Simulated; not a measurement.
**CoPdO2 (delafossite type, space group R-3m): energy against volume**

CoPdO2, usually written PdCoO2 (delafossite type, space group R-3m)

Space group R-3m, hexagonal axes (No. 166); a = b = 2.8149 Å, c = 17.6323 Å, α = β = 90.00°, γ = 120.00°

| atom | site | symmetry | x | y | z |
|---|---|---|---|---|---|
| Pd | 3a | -3m | 0.0000 | 0.0000 | 0.0000 |
| Co | 3b | -3m | 0.0000 | 0.0000 | 0.5000 |
| O | 6c | 3m | 0.0000 | 0.0000 | 0.1126 |
(The calculation used a cell of 4 atoms; values per cell refer to that cell.)

The volume is varied about the relaxed value V₀ at fixed cell shape. The atoms relax within the cell's symmetry.

Calculation: PBEsol (plane waves to 420 eV, PAW, scalar-relativistic). k mesh 17×17×17 (Γ-centred), Fermi-Dirac smearing 0.05 eV. The energy includes the smearing's −TS. Compression counts positive. With the shape held, the modulus is that of even scaling; a crystal free to change shape is softer. CoPdO2 is run without spin polarisation and with no Hubbard U. CoPdO2 is a known metallic delafossite; its cell here was built from the delafossite prototype and relaxed, not taken from a measurement. CoPdO2 was relaxed with its symmetry unable to fall. ΔE is measured from the relaxed starting cell.

| V (Å³/cell) | ΔE (meV/atom) | P (GPa) |
|---|---|---|
| 37.91 | 31 | 17.2 |
| 38.39 | 19 | 13.3 |
| 38.88 | 10 | 9.6 |
| 39.36 | 5 | 6.2 |
| 39.85 | 1 | 3.0 |
| 40.33 | 0 | 0.0 |
| 40.81 | 1 | -2.8 |
| 41.30 | 4 | -5.3 |
| 41.78 | 9 | -7.7 |
| 42.27 | 16 | -10.0 |
| 42.75 | 24 | -12.0 |

Derived quantities:

The pressure at the smallest volume is 17.2 GPa, the energy cost of the largest compression is 31 meV/atom and the energy cost of the largest expansion is 24 meV/atom. The bulk modulus at fixed cell shape B₀ (third-order Birch-Murnaghan fit) is 238 GPa, the pressure derivative B₀′ (fit) is 5.0 and the equilibrium volume of the fit comes out as 10.08 Å³/atom. The pressure for 5 % compression (fit) is 13.9 GPa.

The 11 points together took very roughly 17 core-minutes.

(A scan under strain: stresses follow from slopes of the energy per volume, elastic moduli from its curvatures.)
